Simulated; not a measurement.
Input:

Input:
```yaml
crystal:
  lattice:
    - [1.9060218984, -5.7626016819, 0.0]
    - [1.9060218984, 5.7626016819, 0.0]
    - [0.0, 0.0, 3.9418312853]
  atoms:  # started spin-polarised; the sites' starting moments are not shown
    - { symbol: Ce, position: [0.8631313203, 0.1368686797, 0.75] }
    - { symbol: Ce, position: [0.1368686797, 0.8631313203, 0.25] }
    - { symbol: Rh, position: [0.5963508155, 0.4036491845, 0.75] }
    - { symbol: Rh, position: [0.4036491845, 0.5963508155, 0.25] }
kpoints:
  mp_grid: { grid: [11, 11, 10] }
hamiltonian:
  xc: r2scan
  pseudopotentials: { kind: paw }
magnetization: { spin_polarized: true }
scf:
  occupations: { method: gaussian, width: 0.1 }
relax:
  f_tol: 0.01
  max_steps: 60
  cell: { stress_tol: 0.008 }
output: { eigenvalues: true, populations: true }
```

Output (shortened):

```
WARN where an SCF of this run starts from atoms to list the orders of its open shells, Ce (sites 0, 1, from 0) starts with 0.97 μB on its 4f shell, in the …
Ce: projections on atomic orbitals take those of the free atom [Kr 4d10] 4f1 5s2 5p6 5d1 6s2, of charge +0.00 (hamiltonian.pseudopotentials.projection_atoms) …
Pseudopotential: Ce, paw, valence charge 12
Pseudopotential: Rh, paw, valence charge 17
Functional definition: r2SCAN
Crystal: 4 atoms, lattice volume = 86.591 Å³
Basis set: ecut = 500 eV, 2169 PW (Γ), exchange–correlation on 180×180×120 points (64 copies of the dense FFT grid, shifted against one another)
Bands: 48, of which v1, the nominal top of the filled ones, is band 29 counted from 1 (28 counted from 0)
Symmetry: 8 space group operations
Space group: Cmcm (ITA 63), of the structure as read, at distance tolerance 4.4e-5 Å
k-points: 216 of 1210
Starting moments: … on 4 of 4 sites
Mixer restart at iter 1: flushing history
spin=Collinear: Kerker preconditioning applied to the charge; magnetization (m = ρ↑ − ρ↓) channel mixes plain (no charge-response kernel on spin).
Mixer restart at iter 5: flushing history
Mixer restart at iter 13: flushing history
Mixer restart at iter 14: flushing history
Mixer restart at iter 15: flushing history
Mixer restart at iter 16: flushing history
Mixer restart at iter 17: flushing history
Mixer restart at iter 18: flushing history
Mixer restart at iter 19: flushing history
Mixer restart at iter 20: flushing history
Mixer restart at iter 21: flushing history
Mixer restart at iter 22: flushing history
Mixer restart at iter 23: flushing history
Mixer restart at iter 24: flushing history
Mixer restart at iter 33: flushing history
WARN: the starting moments were not kept: the SCF closed with an absolute magnetisation of 2.5e-4 μB …
SCF 1 converged in 44 iterations: F = -26013.136944 eV  dr2 = 1.92e-9
relax step   1: F+E_penalty+E_count = -26013.13694408 eV  Δ(F+E_penalty+E_count) = +0.000e0 eV  max|allowed force component| = 8.958e-2 eV/Å  Δτ_max = 0.0000 Å  P = -0.146 GPa  Ω = 86.591 Å³  (44 SCF iters, dr2 threshold 1.00e-7 eV, accepted)
Crystal: 4 atoms, lattice volume = 86.500 Å³
Basis set: ecut = 500 eV, 2181 PW (Γ), exchange–correlation on 180×180×120 points (64 copies of the dense FFT grid, shifted against one another)
Starting moments: … on 4 of 4 sites; this step starts from the density that it was given
spin=Collinear: Kerker preconditioning applied to the charge; magnetization (m = ρ↑ − ρ↓) channel mixes plain (no charge-response kernel on spin).
the search or the solves at the SCF's close seem to have found levels that the self-consistency loop had missed (the run counts 2) …
the starting moments were not kept: the SCF closed with an absolute magnetisation of 8.9e-5 μB …
SCF 2 converged in 17 iterations: F = -26013.110661 eV  dr2 = 2.78e-8
relax step   2: F+E_penalty+E_count = -26013.11066109 eV  Δ(F+E_penalty+E_count) = +2.628e-2 eV  max|allowed force component| = 4.980e-1 eV/Å  Δτ_max = 0.0626 Å  P = +0.027 GPa  Ω = 86.500 Å³  energy of the carried Pulay correction = +2.263e-5 eV  (17 SCF …
Crystal: 4 atoms, lattice volume = 86.517 Å³
spin=Collinear: Kerker preconditioning applied to the charge; magnetization (m = ρ↑ − ρ↓) channel mixes plain (no charge-response kernel on spin).
the starting moments were not kept: the SCF closed with an absolute magnetisation of 1.6e-6 μB …
SCF 3 converged in 34 iterations: F = -26013.138556 eV  dr2 = 3.98e-13
relax step   3: F+E_penalty+E_count = -26013.13855631 eV  Δ(F+E_penalty+E_count) = -1.612e-3 eV  max|allowed force component| = 7.046e-3 eV/Å  Δτ_max = 0.0100 Å  P = -0.077 GPa  Ω = 86.517 Å³  energy of the carried Pulay correction = +1.834e-5 eV  (34 SCF iters, accepted)
Crystal: 4 atoms, lattice volume = 86.398 Å³
spin=Collinear: Kerker preconditioning applied to the charge; magnetization (m = ρ↑ − ρ↓) channel mixes plain (no charge-response kernel on spin).
the starting moments were not kept: the SCF closed with an absolute magnetisation of 2.8e-4 μB …
SCF 4 converged in 9 iterations: F = -26013.138683 eV  dr2 = 6.41e-8
relax step   4: F+E_penalty+E_count = -26013.13868250 eV  Δ(F+E_penalty+E_count) = -1.262e-4 eV  max|allowed force component| = 1.920e-3 eV/Å  Δτ_max = 0.0015 Å  P = +0.029 GPa  Ω = 86.398 Å³  energy of the carried Pulay correction = +4.809e-5 eV  (9 SCF …
Crystal: 4 atoms, lattice volume = 86.441 Å³
Basis set: ecut = 500 eV, 2177 PW (Γ), exchange–correlation on 180×180×120 points (64 copies of the dense FFT grid, shifted against one another)
spin=Collinear: Kerker preconditioning applied to the charge; magnetization (m = ρ↑ − ρ↓) channel mixes plain (no charge-response kernel on spin).
the starting moments were not kept: the SCF closed with an absolute magnetisation of 1.1e-4 μB …
SCF 5 converged in 12 iterations: F = -26013.138672 eV  dr2 = 5.85e-9
relax step   5: F+E_penalty+E_count = -26013.13867213 eV  Δ(F+E_penalty+E_count) = +1.037e-5 eV  max|allowed force component| = 1.049e-3 eV/Å  Δτ_max = 0.0006 Å  P = -0.039 GPa  Ω = 86.441 Å³  energy of the carried Pulay correction = +3.732e-5 eV  (12 SCF …
Crystal: 4 atoms, lattice volume = 86.415 Å³
spin=Collinear: Kerker preconditioning applied to the charge; magnetization (m = ρ↑ − ρ↓) channel mixes plain (no charge-response kernel on spin).
the starting moments were not kept: the SCF closed with an absolute magnetisation of 2.1e-4 μB …
SCF 6 converged in 12 iterations: F = -26013.138684 eV  dr2 = 2.21e-9
relax step   6: F+E_penalty+E_count = -26013.13868356 eV  Δ(F+E_penalty+E_count) = -1.144e-5 eV  max|allowed force component| = 8.974e-5 eV/Å  Δτ_max = 0.0002 Å  P = -0.001 GPa  Ω = 86.415 Å³  energy of the carried Pulay correction = +4.383e-5 eV  (12 SCF …
Crystal: 4 atoms, lattice volume = 86.415 Å³
spin=Collinear: Kerker preconditioning applied to the charge; magnetization (m = ρ↑ − ρ↓) channel mixes plain (no charge-response kernel on spin).
the starting moments were not kept: the SCF closed with an absolute magnetisation of 6.7e-6 μB …
SCF 7 converged in 25 iterations: F = -26013.138643 eV  dr2 = 5.18e-13
relax step   7: F+E_penalty+E_count = -26013.13864251 eV  Δ(F+E_penalty+E_count) = +4.105e-5 eV  max|allowed force component| = 1.024e-4 eV/Å  Δτ_max = 0.0000 Å  P = -0.001 GPa  Ω = 86.415 Å³  stress off target by 1.72e-3 GPa  SCF on the basis re-selected at …
the relaxation's final electronic state is not compared with the one that a single-point calculation of its input finds at the relaxed geometry …
SCF converged after 25 iterations
Stability not checked (another_mixer)
Magnetization:  0.0000 μB (29.0000 up, 29.0000 down)
Absolute magnetization: 0.0000 μB (∫|ρ↑−ρ↓|, with the PAW one-centre terms)
Spin contamination: 0.0000 ħ² per cell (⟨S²⟩ above its minimum at these occupations)
Per-site moments (μB) at R_I (Å): [(-2.3797925285458836e-6, 1.146976816306013), (-2.3797925285256124e-6, 1.146976816306013), (4.3263735247492896e-7, 1.146976816306013), (4.326373525442869e-7, 1.146976816306013)]
Free energy (F): -26013.138643 eV
Harris-Foulkes:  -26013.138643 eV  (|F-HF|=7.28e-12)
Internal energy: -26013.110357 eV  (E = F + TS)
E sigma→0 (E₀):  -26013.124500 eV
Entropy (-TS):   -0.028286 eV (-7.071 meV/atom)
Fermi energy:    17.020669 eV
--- Per-component energies (eV) ---
  E_band       = -337.734432
  E_kinetic    = 1907.066437
  E_local      = -5132.599646  (includes V_loc(G=0)·N_el)
  E_nonlocal   = 611.857554
  E_hartree    = 1926.844536
  E_xc         = -879.004717
  E_vxc        = -1194.884919  (∫ρ·V_xc dr)
  E_paw        = -18197.155666  (= ΣΔE_a)
  E_vpaw       = -456.544517  (= ΣTr[D̂ρ^β])
  E_aug_tail   = 0.001283  (compensation charges beyond the density's cutoff)
  E_vtau       = 73.680271  (kinetic-family band-sum trace: ∫τ·v_τ [+ j·A + Jᵃ·Aᵃ] dr)
  E_ewald      = -6249.544972
  E_core_change = -0.575166  (= ΣΔE_core)
  E_smearing   = -0.028286  (= −TS)
  E_closure    = 0.000000  (closes the sum)
  Σ components = -26013.138643   (vs F -26013.138643, Δ=0.00e0)
--- Forces (eV/Å), atoms counted from 1 ---
  atom   1  Ce     0.00000000    -0.00005940     0.00000000
  atom   2  Ce     0.00000000     0.00005940     0.00000000
  atom   3  Rh     0.00000000     0.00010245     0.00000000
  atom   4  Rh     0.00000000    -0.00010245     0.00000000
  max |Σ_I F_I| component: 0.0 eV/Å
--- Stress (GPa, compression-positive) ---
       -0.000977       0.000000       0.000000
        0.000000      -0.001720       0.000000
        0.000000       0.000000      -0.000299
  P = ⅓ Tr σ = -0.0010 GPa (-0.010 kbar)
--- Band table (eV; the first three rows and the last of 432) ---
  k-point 0 ↑: bands = ["-63.5896", "-63.5787", "-30.7999", "-30.7742", "-30.7598", "-30.7431", "-30.6724", "-30.5949", "-18.8674", "-18.7132", "-1.7041", "-1.2416", "-1.0528", "-0.9112", "-0.8829", "-0.7291", "12.0281", "12.2345", "12.6013", "13.0404", …
  k-point 1 ↑: bands = ["-63.5893", "-63.5789", "-30.8002", "-30.7737", "-30.7600", "-30.7473", "-30.6686", "-30.5959", "-18.8586", "-18.7118", "-1.6784", "-1.2891", "-1.0585", "-0.9499", "-0.9242", "-0.7488", "12.1771", "12.3577", "12.7372", "13.1351", …
  k-point 2 ↑: bands = ["-63.5885", "-63.5797", "-30.8008", "-30.7723", "-30.7607", "-30.7576", "-30.6592", "-30.5992", "-18.8344", "-18.7092", "-1.6040", "-1.4070", "-1.1232", "-1.0725", "-0.9590", "-0.8089", "12.5571", "12.6905", "13.0912", "13.1263", …
  k-point 215 ↓: bands = ["-63.5840", "-63.5840", "-30.7925", "-30.7925", "-30.7655", "-30.7655", "-30.6223", "-30.6223", "-18.7347", "-18.7347", "-1.8634", "-1.8634", "-1.0761", "-1.0761", "-0.9402", "-0.9402", "13.7443", "13.7443", "13.9854", "13.9854", …
--- Relaxed structure (6 steps of the walk, 5 accepted, 1 SCFs on fresh bases) ---
  F+E_penalty+E_count = -26013.13864251 eV   max|allowed force component| = 1.024e-4 eV/Å   (the final SCF, on the basis selected at the relaxed cell)
  cell:  # Å, volume = 86.4148 Å³
    - [1.9073174884050341, -5.739769153173965, -2.0425409582104445e-19]
    - [1.9073174884050341, 5.739769153173965, -2.0425409582104141e-19]
    - [-4.2241654502181614e-19, 0.0, 3.946761464156163]
  atoms:
    - { symbol: Ce, position: [0.8639143348206141, 0.1360856651793858, 0.75] }
    - { symbol: Ce, position: [0.1360856651793858, 0.8639143348206141, 0.25] }
    - { symbol: Rh, position: [0.5971900072871118, 0.4028099927128885, 0.75] }
    - { symbol: Rh, position: [0.4028099927128885, 0.5971900072871118, 0.25] }
--- Löwdin populations: 4 sites ---
  site symbol       q [e]    m [muB]
     0     Ce     12.0470     0.0000
     1     Ce     12.0470     0.0000
     2     Rh     16.8961     0.0000
     3     Rh     16.8961     0.0000
  spilling = 0.001963 (of n_electrons = 58.000000)
```

Cost: around 50 core-minutes (rough) on shared cores.

The first step of the workflow began from a Materials Project structure, measured or hypothetical; the Crystallography Open Database copy checked does not list it. Whether it is the stable phase at ambient conditions was not checked. Symmetry was held in the r²SCAN relaxation; whether a distortion lowers the energy is not shown. The workflow began spin-polarised and lost its moments; the non-magnetic state shown was not compared with a magnetic one, which may lie lower in energy and have another cell. The 4f shell is in the valence. No Hubbard U is applied. Scalar-relativistic: spin–orbit coupling is off unless named, which matters more the heavier the elements.

Potentials: the later of the program's two PAW sets.

The program is a plane-wave DFT code.
